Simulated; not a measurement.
A starting guess for GeRh:

```xyz
8
Lattice="4.8033 0.0000 0.0000 0.0000 4.8033 0.0000 0.0000 0.0000 4.8033" Properties=species:S:1:pos:R:3 pbc="T T T"
Rh     0.6558     0.6558     0.6558
Rh     3.0574     1.7459     4.1476
Rh     4.1476     3.0574     1.7459
Rh     1.7459     4.1476     3.0574
Ge     4.0463     4.0463     4.0463
Ge     1.6447     3.1587     0.7570
Ge     0.7570     1.6447     3.1587
Ge     3.1587     0.7570     1.6447
```

### Question
What pressure and largest force component does PBEsol (plane waves, PAW) find here?

### Answer
3.7 GPa and 0.15 eV/Å.

### Question
Cell and atoms are relaxed under the start's symmetry. What changes?

### Answer
The volume grows by 2.6 % and the energy changes by -5 meV/atom; space group P2_13. Structure at the end of this first relaxation, on a coarse k-mesh:
```xyz
8
Lattice="4.8451 0.0000 0.0000 0.0000 4.8451 0.0000 0.0000 0.0000 4.8451" Properties=species:S:1:pos:R:3 pbc="T T T"
Rh     0.6339     0.6339     0.6339
Rh     3.0565     1.7886     4.2112
Rh     4.2112     3.0565     1.7886
Rh     1.7886     4.2112     3.0565
Ge     4.0616     4.0616     4.0616
Ge     1.6390     3.2061     0.7835
Ge     0.7835     1.6390     3.2061
Ge     3.2061     0.7835     1.6390
```

The cell is a constructed one: a structure type filled with these elements; the Crystallography Open Database copy checked does not list it. COD files the formula under space group No. 62, so this cell is another polymorph or a model. Its standing as an ambient phase is unchecked. Symmetry was held in the PBEsol relaxation; its stability against distortions is not shown here. No spin polarisation was allowed.

Potentials: the later of the program's two PAW sets.
